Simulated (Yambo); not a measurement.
Quantum ESPRESSO input (PBEsol, PseudoDojo standard norm-conserving files, scalar-relativistic) whose wavefunctions are converted with p2y:

```
&CONTROL
  calculation = 'nscf'
  pseudo_dir = './pseudo'
  outdir = './out'
/
&SYSTEM
  ibrav = 0
  nat = 2
  ntyp = 2
  ecutwfc = 84.0
  ecutrho = 336.0
  occupations = 'fixed'
  force_symmorphic = .true.
  nbnd = 63
  assume_isolated = '2D'
/
&ELECTRONS
  conv_thr = 2e-09
  diago_full_acc = .true.
  diago_thr_init = 1e-08
/
ATOMIC_SPECIES
B 10.8100 B.upf
N 14.0070 N.upf
CELL_PARAMETERS angstrom
  2.505079726337   0.000000000000   0.000000000000
 -1.252539863169   2.169462681513   0.000000000000
  0.000000000000   0.000000000000  13.000000000000
ATOMIC_POSITIONS crystal
B   0.000000000000   0.000000000000   0.000000000000
N   0.333333333333   0.666666666667   0.000000000000
K_POINTS automatic
6 6 1 0 0 0
```

Yambo's initialisation report on symmetry, reciprocal space, the k grid and the gaps on this mesh:

```
  [02.02] Symmetries
  ==================

  Inversion symmetry    : yes
  Spatial inversion     : no
  Inversion index       :  13
  K-space Time-reversal : yes
  Magnetic symmetries   : no
  Time-reversal derived K-space symmetries:  13  24
  Group table correct   : yes
  Symmetries units      :  [cc]

  [02.03] Reciprocal space
  ========================

  nG shells         :  2522
  nG charge         :   49589
  nG WFs            :   7979
  nC WFs            :   6226
  G-vecs. in first 80 shells:  [ Number ]
    1   3   5   7   9  11  17  19  31
    43   55   57   69   81   83   95   97  109
   121  123  129  141  153  165  177  179  191
   203  215  221  233  235  247  259  271  283
    295   307   319   321   333   345   357   369   381
    383   395   407   419   431   433   445   457   469
    481   493   517   541   543   567   579   591   615
    639   651   675   687   689   701   725   737   749
    773   779   781   793   805   817   829   853
  ...
  Shell energy in first 80 shells:  [ mHa ]
    0.00000      32.7073      130.829      294.366      523.318      817.684      1174.43      1177.46      1207.14
    1305.26      1468.80      1602.66      1697.75      1992.12      2093.27      2351.90      2649.30      2777.09
    3267.70      3270.73      3523.29      3556.00      3654.12      3817.66      3823.73      3957.59      4046.61
    4340.98      4445.17      4697.73      4700.76      4709.86      4730.43      4828.55      4992.09      5125.95
    5132.02      5221.04      5515.41      5527.54      5616.56      5875.19      5884.29      6172.59      6300.39
    6410.64      6701.97      6791.00      6794.03      7347.02      7359.15      7480.88      7585.07      7968.46
    8221.02      8233.15      8253.73      8351.85      8373.08      8515.39      8533.58      8655.31      8744.34
    9038.70      9050.84      9398.48      9407.58      9452.42      9547.51      9823.68      9933.93      10225.3
    10314.3      10569.9      10597.2      10602.6      10626.9      10700.7      10864.2      10870.3
  ...

  [02.04] K-grid lattice
  ======================

  Compatible Grid is   : 2D
  Base K vectors       :  K_min[ 1 ]  K_min[ 2 ]  K_min[ 3 ]
  K_min[ 1 ] : -0.27204E-16 -0.16667       0.0000     [rlu]
  K_min[ 2 ] :  0.16667     -0.82753E-13   0.0000     [rlu]
  Grid dimensions      :   6   6
  K lattice UC volume  :  0.014452 [a.u.]

  IBZ K-points                                      :   7
  BZ  K-points                                      :   36

  K/Q-points units:
  rlu = crystal or reduced units; cc = cartesian coordinates; iku = interal k-units

  K [1]          [rlu]:  0.000000  0.000000  0.000000
         WF components:   6131
  K [2]          [rlu]:  0.000000  0.166667  0.000000
         WF components:   6194
  K [3]          [rlu]:  0.000000  0.333333  0.000000
         WF components:   6214
  K [4]          [rlu]:  0.000000 -0.500000  0.000000
         WF components:   6226
  K [5]          [rlu]:  0.166667  0.166667  0.000000
         WF components:   6185
  K [6]          [rlu]:  0.166667  0.333333  0.000000
         WF components:   6203
  K [7]          [rlu]:  0.333333  0.333333  0.000000
         WF components:   6207

  [02.05] Energies & Occupations
  ==============================

  [X] === General ===
  [X] Electronic Temperature                        :  0.000000  0.000000 [eV K]
  [X] Bosonic    Temperature                        :  0.000000  0.000000 [eV K]
  [X] Finite Temperature mode                       : no
  [X] El. density                                   :  0.11323E+24 [cm-3]
  [X] Fermi Level                                   : -5.896848 [eV]

  [X] === Gaps and Widths ===
  [X] Conduction Band Min                           :  4.652020 [eV]
  [X] Valence Band Max                              :  0.000000 [eV]
  [X] Filled Bands                                  :   4
  [X] Empty Bands                                   :    5   63
  [X] Direct Gap                                    :  4.652020 [eV]
  [X] Direct Gap localized at k                     :   7
  [X] Indirect Gap                                  :  4.652020 [eV]
  [X] Indirect Gap between kpts                     :   7   7
  [X] Last valence band width                       :  3.221883 [eV]
  [X] 1st conduction band width                     :  2.843188 [eV]
```
The gaps are PBEsol values on this mesh alone; only operations without fractional translations are kept.

Geometry relaxed with PBEsol.
